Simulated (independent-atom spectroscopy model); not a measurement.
Calculated: refractive index n = 1 − δ + i β from Henke atomic scattering factors, independent atoms; the tables cover 30 eV to 30 keV.

The intended calculation: Sr₂NCl, density 4.091 g/cm³, photon energy 2293.2 eV.

**Question.** This was typed. What does the program do?

```yaml
formula: SrNCl2
density: 4.091   # g/cm3
photon_energy: 2293.2   # eV
```

**Answer.** It runs and returns δ = 1.283e-04, β = 2.983e-05. The atom counts were typed in reverse order, SrNCl₂ for Sr₂NCl. The sound input gives δ = 1.210e-04 and β = 4.287e-05.
